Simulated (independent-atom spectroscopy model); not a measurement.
**Sn₃Pt₂: electron backscattering and penetration**

Material: Sn₃Pt₂, density 11.756 g/cm³ (from a cell in the Crystallography Open Database). Monte Carlo simulation with 6000 electron tracks, free-atom Dirac elastic cross sections and the Joy-Luo stopping power; no straggling, secondaries or channelling.

Beam tilt 30° from the normal.

```
beam (keV)  backscatter coefficient  mean exit energy / beam energy  depth holding 99 % of tracks (nm)  median deposition depth (nm)  radius holding 90 % of exits (nm)
         2                     0.44                            0.73                                 31                           8.1                                 14
        15                     0.48                            0.77                                520                           150                                270
        30                     0.50                            0.78                               1500                           440                                810
```

Run: 1.1 s of CPU time on 1 thread of Intel(R) Xeon(R) Processor @ 2.60GHz (shared host), peak memory 0.87 GiB.
